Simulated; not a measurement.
A geometry of WS$_{2}$ away from equilibrium: step 2 of the relaxation of a relaxed WS2 cell, doubled along one cell vector, shaken by Gaussian noise of σ = 0.08 Å a coordinate. All values below come from PBE (plane waves to 420 eV, PAW, scalar-relativistic). Γ-centred k-mesh 8×4×8 on the run's cell (coarser than for final values), Fermi–Dirac smearing 0.05 eV. The plane waves were selected for a different cell earlier on the path.

```
WS2
1.0
    1.60634     0.80979     7.46138
   -3.15482     1.67556    14.90349
    0.03871    -1.88621     7.48601
W S
2 4
Direct
  0.98979   0.49703   0.01760
  0.99570   0.98726   0.03003
  0.74108   0.36089   0.74756
  0.73698   0.86203   0.75884
  0.58889   0.28643   0.62985
  0.58187   0.77875   0.64508
```

Question: Give the Cartesian forces on all atoms (eV/Å).

Answer: 
| atom | Fx | Fy | Fz |
|---|---|---|---|
| W1 | 0.52 | -0.20 | 0.14 |
| W2 | -0.10 | -0.08 | 0.21 |
| S3 | -0.12 | -0.08 | 0.09 |
| S4 | -0.20 | 0.17 | -0.70 |
| S5 | 0.10 | -0.16 | -0.11 |
| S6 | -0.20 | 0.34 | 0.37 |

The path ends in P1 (No. 1) at a tolerance of 0.01 Å, Cm (No. 8) at 0.1 Å. No spin polarisation in the result. No dispersion correction is included, so spacings between layers, chains or molecules are soft and tend to come out too large.

Of the parent cell (R3m (No. 160)): The first start was generated by placing the elements on the sites of a structure type. A measured structure of WS2 has the same space group, R3m (No. 160); the sites were not compared with it. Another known form has space group No. 194.

The end of the path is a generated cell of WS2: the first start was made by placing the elements on the sites of a structure type, and the end was not matched to a known phase here, so it may be hypothetical. Known forms of WS2 include space group No. 194.
